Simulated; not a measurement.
Input:

P:
Space group Pm-3m (No. 221); a = b = c = 2.4424 Å, α = β = γ = 90.00°

```
atom  site  symmetry       x       y       z
----  ----  --------  ------  ------  ------
P       1a      m-3m  0.0000  0.0000  0.0000
```

This is the PBE-relaxed structure.

All from DFT-PBE with PAW potentials, unless another level is named. Give the electronic character.

metallic (no gap).

Predict the density of states at the Fermi level.

0.33 states/eV per atom (mean over ±0.08 eV).

This is a known high-pressure phase of the composition, computed here at zero pressure and temperature. The PBE relaxation kept the symmetry of its start; its stability against distortions is not shown here.

Potentials: the later of the program's two PAW sets.
